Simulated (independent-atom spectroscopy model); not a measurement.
Nd₂MgCu₂: electron backscattering and penetration

Material: Nd₂MgCu₂, density 6.281 g/cm³ (from a cell in the Crystallography Open Database). Monte Carlo simulation with 6000 electron tracks, free-atom Dirac elastic cross sections and the Joy-Luo stopping power; no straggling, secondaries or channelling.

Input settings:

```yaml
task: "sem"
elements: ["Nd", "Mg", "Cu"]
counts: [2, 1, 2]
density: 6.281   # g/cm^3
beam_energy: [7, 20, 50]   # keV
tilt: 30   # deg
```

Beam tilt 30° from the normal.

| beam (keV) | backscatter coefficient | mean exit energy / beam energy | depth holding 99 % of tracks (nm) | median deposition depth (nm) | radius holding 90 % of exits (nm) |
| --- | --- | --- | --- | --- | --- |
| 7 | 0.41 | 0.73 | 270 | 78 | 150 |
| 20 | 0.44 | 0.75 | 1500 | 420 | 780 |
| 50 | 0.44 | 0.76 | 6600 | 1900 | 3700 |

Run: 1.8 s of CPU time on 1 thread of Intel(R) Xeon(R) Processor @ 2.60GHz (shared host), peak memory 0.87 GiB.
